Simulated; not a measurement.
**BP and its competing phases**

Theory: DFT PBE, scalar-relativistic, plane waves, PAW. Settings: cutoff 420 eV, Γ-centred meshes spaced at most about 0.3 Å⁻¹ (2π included), Gaussian smearing. No spin polarisation.

The zero of energy is the elements' standard structures at the same level; no fitted shifts are applied. The references include black phosphorus.

These are static total energies at zero pressure. The reference form of P is held partly by dispersion forces, which this level lacks.

The competitors are the elements and 2 reference phases of this chemical system (from databases or known types: B6P, BP), relaxed at the same level; other known phases may be missing.

The candidate was reached from: 4-connected net, two elements alternating.

```
B P
1.0
    -3.08946    3.08946    4.12484
     3.08946   -3.08946    4.12484
     3.08946    3.08946   -4.12484
B P
5 5
Direct
  0.17388 0.44803 0.00000
  0.55197 0.55197 0.72585
  0.00000 0.00000 0.00000
  0.82612 0.82612 0.27415
  0.44803 0.17388 0.00000
  0.32820 0.32820 0.28295
  0.95475 0.67180 0.00000
  0.67180 0.95475 0.00000
  0.04525 0.04525 0.71705
  0.50000 0.50000 0.00000
```

Question: Is it stable, and against what?

Answer: Not the lowest form: another structure of the same formula lies lower. Its formation energy is 0.014 eV/atom. The lowest competing phase at this composition is this:

```tsv
phase	space group	source	share of atoms	ΔE_f (eV/atom)
BP	F-43m (No. 216)	Materials Project	1.0000	-0.429
```

The candidate lies 0.44 eV/atom above this phase. The candidate matches no cell in the subsets of the Crystallography Open Database and the Materials Project at hand. A phase this far over the hull is unlikely to be made.
